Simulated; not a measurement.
TiPbO3:
```
CELL_PARAMETERS angstrom
      3.84229     0.00000     0.00000
      0.00000     3.84229     0.00000
      0.00000     0.00000     4.48474
ATOMIC_POSITIONS crystal
  Ti 0.50000 0.50000 0.47498
  Pb 0.00000 0.00000 0.02349
  O  0.50000 0.50000 0.86325
  O  0.50000 0.00000 0.37214
  O  0.00000 0.50000 0.37214
```

Relaxed with r²SCAN. Special points in fractions of this cell's reciprocal vectors: Γ (0.000, 0.000, 0.000); X (0.000, 0.500, 0.000); M (0.500, 0.500, 0.000); Z (0.000, 0.000, 0.500); R (0.000, 0.500, 0.500); A (0.500, 0.500, 0.500).

Problem. List the band energies nearest the valence-band maximum at these points for plane-wave PAW r²SCAN with spin–orbit coupling.

Solution. In eV from the valence-band maximum; about four levels below and three above (degenerate sets whole), none deeper than 8.9 eV; points with the same levels are listed once.

```
k                                below                above
-  -----------------------------------  -------------------
Γ              -1.53 -1.53 -1.48 -1.48  2.13 2.13 3.73 3.73
X                -2.40 -2.40 0.00 0.00  3.14 3.14 3.49 3.49
M              -2.14 -2.14 -0.65 -0.65  3.07 3.07 3.61 3.61
Z              -1.45 -1.45 -1.03 -1.03  2.13 2.13 2.87 2.87
R              -1.42 -1.42 -0.93 -0.93  3.22 3.22 3.75 3.75
A  -1.25 -1.25 -1.25 -1.25 -0.66 -0.66  3.24 3.24 3.45 3.45
```

Space group P4mm. Its axis ratio c/a = 1.17 departs by over 6 % from that of the usual cell of this phase: another minimum, or an error of the functional. The r²SCAN relaxation kept the symmetry of its start; phonons on a q-mesh show no instability. No spin polarisation was allowed.

Potentials: the later of the program's two PAW sets.
